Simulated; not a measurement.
Computed minus measured bulk modulus (%) for the class «halides», with measured values taken at low temperature; static-lattice DFT (plane waves, PAW), no fitted corrections.

The last column compares like with like; the sets of the other columns can differ by functional.

```
functional  phases  mean  median  mean absolute  10th percentile  90th percentile  share above zero (%)  mean absolute, this / PBE on shared phases (number)
----------  ------  ----  ------  -------------  ---------------  ---------------  --------------------  ---------------------------------------------------
PBE              8   -18     -17             18              -25              -11                     0                                                    –
PBEsol           8    -6      -6              8              -13                1                    12                                           8 / 18 (8)
LDA              8    21      20             21               14               27                   100                                          21 / 18 (8)
HSE06            8   -13     -12             14              -21               -4                    12                                          14 / 18 (8)
```

PBE: Some cases that may be named, with their rank among the 8 from the lowest: RbBr, rock salt -26 % (rank 1); KBr, rock salt -25 % (rank 2); KCl, rock salt -18 % (rank 4); KI, rock salt -17 % (rank 5); KF, rock salt -15 % (rank 7); LiBr, rock salt -2 % (rank 8).

Main sources of the measured values: Klaus Doll, Hermann Stoll, Physical review. B, Condensed matter (1998), arXiv:cond-mat/9801031 (6); Klaus Doll, Hermann Stoll, Physical review. B, Condensed matter (1997), arXiv:cond-mat/9707218 (2). Thermal and zero-point effects are part of the differences unless removed. Counted is every phase computed here with the space group of the measured one (and its sites, where the table gives them), a cell at rest and a checked measured value, whatever its miss; left out are measured values whose sources disagree or whose phase is assumed, fits that failed or disagreed with the elastic tensor, solids of gases (flat energy surfaces), α-Mn (its cell cannot hold its order), one run of grey As with plain r²SCAN (listed as faulty; its layers came apart, a miss of about +30 % in volume), phases set aside for tests, runs that warned of a lower state, left its symmetry open or disagreed on a gap between mesh and path, and filed cells over 0.3 eV/atom above the elements; 14 phases of this class that reached the table have a measured value on another basis or fall under these rules. The largest misses, which weigh on the means more than on the medians, may be other minima, other states or faults of the measured value.

All cells were relaxed under the symmetry of their starts (and spin orders); stability against distortions was not tested throughout. Spin–orbit coupling is left out wherever it is not named.

Potentials: the later of the program's two PAW sets.

The program is a plane-wave DFT code.
